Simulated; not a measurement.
TiAl (CsCl type)

```xyz
4
Lattice="6.2490 0.0000 0.0000 3.1245 3.1245 0.0000 0.0000 0.0000 3.1245" Properties=species:S:1:pos:R:3 pbc="T T T"
Ti     0.0000     0.0000     0.0000
Ti     3.1245     0.0000     0.0000
Al     1.5623     1.5623     1.5623
Al     4.6868     1.5623     1.5623
```

The atoms are displaced by Q × the pattern below (from a DFPT mode at M = (0.5, 0.5, 0.0), largest move 1; Q in Å), at fixed cell. (q is in reciprocal vectors of the primitive cell; the cell shown is doubled to hold the pattern.)

```csv
atom,x,y,z
Al3,0.000,0.000,-1.000
Al4,0.000,0.000,1.000
```

Atoms not listed stay in place.

The numbers are results of LDA (plane waves to 420 eV, PAW, scalar-relativistic), not measurements. k mesh 15×15×15 (Γ-centred), Fermi-Dirac smearing 0.05 eV. E stands for the smeared free energy. Stress and pressure are positive under compression. With partly filled bands, energies and forces of such displacements shift with the k mesh and the smearing. This structure of TiAl comes from the Materials Project and wasn't matched to a measured cell, so whether it has been observed is unchecked; the measured ambient cells at hand have space group No. 123. TiAl is run without spin polarisation. TiAl was relaxed with its symmetry unable to fall. ΔE is measured from the undisplaced structure.

| Q (Å) | −dE/dQ from forces (eV/Å) | ΔE (meV/cell) | P (GPa) |
|---|---|---|---|
| -0.100 | 1.642 | [?] | 0.5 |
| -0.083 | 1.371 | 57 | 0.3 |
| -0.067 | 1.099 | 37 | 0.2 |
| -0.050 | 0.825 | 21 | 0.1 |
| -0.033 | 0.550 | 9 | 0.1 |
| -0.017 | 0.275 | 2 | 0.0 |
| 0.000 | 0.000 | 0 | 0.0 |
| 0.017 | -0.275 | 2 | 0.0 |
| 0.033 | -0.550 | 9 | 0.1 |
| 0.050 | -0.825 | 21 | 0.1 |
| 0.067 | -1.099 | 37 | 0.2 |
| 0.083 | -1.371 | 57 | 0.3 |
| 0.100 | -1.642 | [?] | 0.5 |

### Question
Fill in the missing entries.

### Answer

- -0.100, ΔE (meV/cell): 82
- 0.100, ΔE (meV/cell): 82

(For displaced atoms, the force is minus the slope of the energy, and its curvature is a force constant, which sets phonon frequencies.)
